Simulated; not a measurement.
Input:

TiS2:
Space group P-3m1 (No. 164); a = b = 3.426 Å, c = 5.964 Å, α = β = 90.00°, γ = 120.00°

| atom | site | symmetry | x | y | z |
|---|---|---|---|---|---|
| Ti | 1a | -3m. | 0.0000 | 0.0000 | 0.0000 |
| S | 2d | 3m. | 0.3333 | 0.6667 | 0.2349 |

This is the r²SCAN-relaxed structure.

### Question
All from r²SCAN (plane waves, PAW), unless another level is named. Estimate the formation energy from the elements (no fitted shifts).

### Answer
-1.50 eV/atom.

### Question
And the smallest direct gap on the standard path?

### Answer
0.63 eV.

### Question
Next, the band gap?

### Answer
0.22 eV (indirect).

### Question
And the conduction-band minimum?

### Answer
at L (3 equivalent valleys).

### Question
Predict the valence-band maximum.

### Answer
at Γ.

The r²SCAN relaxation kept the symmetry of its start. The run is not spin-polarised. A crystal of weakly bound layers computed without a dispersion correction: the cell and the soft elastic constants depend strongly on that. The references are the lowest solids computed at this level, not always the standard phases.

Potentials: the later of the program's two PAW sets.
